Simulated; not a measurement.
Starting cell, TiPbO3 (cubic perovskite):

```
TiPbO3
1.0
    3.96654     0.00000     0.00000
    0.00000     3.96654     0.00000
    0.00000     0.00000     3.96654
Pb Ti O
1 1 3
Cartesian
  0.00000   0.00000   0.00000
  1.98327   1.98327   1.98327
  0.00000   1.98327   1.98327
  1.98327   1.98327   0.00000
  1.98327   0.00000   1.98327
```

In this cell atom 3 (O, nearest neighbour Ti at 1.983 Å; its periodic images, 4.0 Å or more away, move with it) is moved by u·(1.000, 0.000, 0.000) + v·(0.000, 1.000, 0.000); the rest is frozen.

These are PBE (plane waves to 420 eV, PAW, scalar-relativistic) values and carry that method's errors. k mesh 7×7×7 (Γ-centred), Fermi-Dirac smearing 0.05 eV. E stands for the smeared free energy. Points where atoms come too close for the PAW data are left out (x in tables, blank in figures). Spin-orbit coupling is left out, though Pb is heavy. The PAW data are the program's earlier set. This is a high-temperature form of TiPbO3. TiPbO3 is run without spin polarisation. TiPbO3 was relaxed with its symmetry unable to fall. ΔE is measured from the undisplaced structure. Axes are in Å.

Question: What ΔE (eV/cell) does the calculation give at all points of the grid u = -0.300, -0.150, 0.000, 0.150, 0.300 by v = -0.300, -0.150, 0.000, 0.150, 0.300?

Answer: ΔE (eV/cell), with u across and v down:

```
v \ u   -0.300  -0.150  0.000  0.150  0.300
------  ------  ------  -----  -----  -----
-0.300   0.621   0.247  0.158  0.247  0.621
-0.150       x   0.130  0.038  0.130      x
0.000        x   0.093  0.000  0.093      x
0.150        x   0.130  0.038  0.130      x
0.300    0.621   0.247  0.158  0.247  0.621
```

(For displaced atoms, the force is minus the slope of the energy, and its curvature is a force constant, which sets phonon frequencies.)
